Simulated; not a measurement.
Single points with r2SCAN, PAW, spin-restricted, at the geometries given.

Problem. Which of them gave these results: no gap, pressure 2.2 GPa, largest force 0.00 eV/Å, largest positive Bader charge +1.55 e?
A.
Hg (500 eV, 5×5×7 mesh on the cell that ran, as a rule the primitive one, methfessel-paxton 0.081 eV)
Space group P4/nmm:1 (No. 129). a = 5.056 Å, b = 5.056 Å, c = 3.498 Å, α = 90.00°, β = 90.00°, γ = 90.00°
```
atom  site  symmetry       x       y       z
  Hg    2a      -4m2  0.0000  0.0000  0.0000
  Hg    2c       4mm  0.0000  0.5000  0.6250
```
B.
LaBi (500 eV, 9×9×9 mesh on the cell that ran, as a rule the primitive one, fermi-dirac 0.1 eV)
```cif
data_structure
_symmetry_space_group_name_H-M 'Fm-3m'
_symmetry_Int_Tables_number 225
_cell_length_a 6.5749
_cell_length_b 6.5749
_cell_length_c 6.5749
_cell_angle_alpha 90.000
_cell_angle_beta 90.000
_cell_angle_gamma 90.000
_cell_volume 284.23
loop_
_atom_site_label
_atom_site_type_symbol
_atom_site_symmetry_multiplicity
_atom_site_Wyckoff_symbol
_atom_site_fract_x
_atom_site_fract_y
_atom_site_fract_z
_atom_site_occupancy
La1 La 4 a 0.00000 0.00000 0.00000 1
Bi1 Bi 4 b 0.50000 0.00000 0.00000 1
```
C.
CsLuS2 (500 eV, 7×7×7 mesh on the cell that ran, as a rule the primitive one, tetrahedron)
Space group R-3m:H (No. 166). a = 4.035 Å, b = 4.035 Å, c = 22.345 Å, α = 90.00°, β = 90.00°, γ = 120.00°
```
atom  site  symmetry       x       y       z
  Lu    3b       -3m  0.6667  0.3333  0.8333
  Cs    3a       -3m  0.0000  0.0000  0.0000
   S    6c        3m  0.3333  0.6667  0.9004
```

Solution. B. The others gave CsLuS2: gap 2.32 eV, 2.2 GPa; Hg: no gap, 9.8 GPa.

Origins: CsLuS2, a known structure type with other elements, at an estimated volume; LaBi, a known structure type with other elements, at an estimated volume; Hg, a known structure type with other elements, at an estimated volume. Caveats for one or more cells: empty levels are not fully converged.

Run times: 3 timed runs behind this (inputs of 2 to 4 atoms) took 22 to 50 s of wall time each, on one thread (processor not recorded). The program was a development build.
